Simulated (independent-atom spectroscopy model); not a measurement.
Model calculation of the angle-resolved photoelectron peak ratio of a uniform film on a substrate, with effective attenuation lengths from TPP-2M inelastic mean free paths (nominal band gaps) corrected for elastic scattering by the single-scattering albedo, Dirac-Hartree-Slater cross sections, magic-angle geometry in the dipole approximation. Angles are from the surface normal. Film Nb₂O₅ (4.38 g/cm³) on InP (4.81 g/cm³), photon energy 5414.7 eV, peaks Nb 2p3/2 (film) and In 2p3/2 (substrate).

Attenuation lengths: 4.56 nm for the film peak in the film, 2.73 nm for the substrate peak in the film and 2.98 nm in the substrate.

Q: The model is R = R∞·[1 − exp(−d/(L_f cos θ))]/exp(−d/(L_s cos θ)), with L_f and L_s the lengths of the film and substrate peaks in the film, and R∞ = 0.7355 the ratio of the two bulk signals. How thick is the film?

```
emission angle (°)  film/substrate ratio
                 0                  3.51
                10                  3.65
                20                  4.11
                30                  5.10
                40                  7.21
                45                  9.20
                50                  12.6
                55                  18.8
```

A: d = 5.3 nm. At normal emission 1 − exp(−d/L_f) = 0.687 and exp(−d/L_s) = 0.144, which gives R ≈ 3.51.
